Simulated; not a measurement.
Input:

GaS:
```yaml
crystal:
  lattice:
    - [3.57998, 0.00000, 0.00000]
    - [-1.78999, 3.10035, 0.00000]
    - [0.00000, 0.00000, 15.59083]
  atoms:
    - { symbol: Ga, position: [0.33333, 0.66667, 0.17187] }
    - { symbol: Ga, position: [0.66667, 0.33333, 0.67187] }
    - { symbol: Ga, position: [0.33333, 0.66667, 0.32813] }
    - { symbol: Ga, position: [0.66667, 0.33333, 0.82813] }
    - { symbol: S, position: [0.33333, 0.66667, 0.60340] }
    - { symbol: S, position: [0.66667, 0.33333, 0.10340] }
    - { symbol: S, position: [0.33333, 0.66667, 0.89660] }
    - { symbol: S, position: [0.66667, 0.33333, 0.39660] }
```

This is the r²SCAN+D4-relaxed structure.

Problem. All from the unnamed program at the r²SCAN+D4 level (PAW), unless another level is named. Give the highest zone-centre frequency (without LO–TO term).

Solution. 366 cm^-1.

Problem. And the Poisson's ratio?

Solution. 0.24.

Problem. Next, the zero-point energy?

Solution. 41.6 meV/atom.

Space group P6_3/mmc. The cell was relaxed with r²SCAN+D4 under the symmetry of its start; phonons on a q-mesh show no instability.

Potentials: the later of the program's two PAW sets.
